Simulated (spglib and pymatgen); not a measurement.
Space group I-43d (No. 220); a = b = c = 6.775 Å, α = β = γ = 90.00°

```
atom  site  symmetry       x       y       z
----  ----  --------  ------  ------  ------
Zr     12a      -4..  0.0000  0.2500  0.3750
N      16c       .3.  0.0652  0.0652  0.0652
```

Problem. What layers does a cut along (211) meet, and what is the surface unit cell?

Solution. Surface mesh 5.867 Å × 9.582 Å, angle 90.0°, area 56.22 Å². The stacking repeats (up to a lateral shift) every 2.766 Å. Layers (atoms within 0.1 Å grouped), per mesh:

| layer | height (Å) | atoms | formal charge | gap to next (Å) |
|---|---|---|---|---|
| 1 | 0.00 | N2 | -6 | 0.30 |
| 2 | 0.30 | N2 | -6 | 0.36 |
| 3 | 0.66 | N2 | -6 | 0.35 |
| 4 | 1.01 | Zr2 | +8 | 0.68 |
| 5 | 1.69 | N2 Zr2 | +2 | 0.35 |
| 6 | 2.05 | Zr2 | +8 | 0.72 |

With formal charges Zr +4, N -3: the layers are charged, but a repeat unit that starts at layer 6 has no dipole, Tasker type II (non-polar for that cut).

The structure is the DFT-relaxed one (GGA, GGA+U or r2SCAN) of Materials Project entry mp-11661. Worked out with spglib and pymatgen to 0.01 Å.
